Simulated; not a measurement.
SnGe in space group P-6m2 (No. 187; Sn on 1a, Ge on 1f) at seven volumes, the unnamed program at the PBE level (PAW), shape and atoms relaxed at each. One row is withheld.

| V (Å³/atom) | P (GPa) |
|---|---|
| 22.942 | ? |
| 23.699 | 3.14 |
| 24.455 | 1.63 |
| 25.211 | 0.00 |
| 25.968 | -1.27 |
| 26.724 | -1.80 |
| 27.480 | -2.76 |

Fit the shown pressures and predict the withheld one.

P = (3/2)B₀(x^(7/2) − x^(5/2))[1 + (3/4)(B′ − 4)(x − 1)] with x = (V₀/V)^(2/3). Least squares on the six rows gives V₀ = 25.244 Å³/atom, B₀ = 41.7 GPa, B′ = 6.23. At V = 22.942, x = 1.0658 and P = 5.36 GPa. The run itself gave 5.21 GPa.

The fit is rough: between 25.968 and 26.724 Å³/atom the relaxed shape changes abruptly (a grows from 4.062 to 4.169 Å while c shrinks from 3.635 to 3.551 Å), so the pressures have a kink there that one smooth equation of state can't follow. B₀ and B′ are averages across it, not properties of one branch.

The cell is a constructed one: a structure type filled with these elements; neither database checked (COD, Materials Project) lists it. Its standing as an ambient phase is unchecked. The cell was relaxed with PBE under the symmetry of its start; its stability against distortions is not shown here. Scalar-relativistic: spin–orbit coupling is off unless named, which matters more the heavier the elements.

Potentials: the later of the program's two PAW sets.
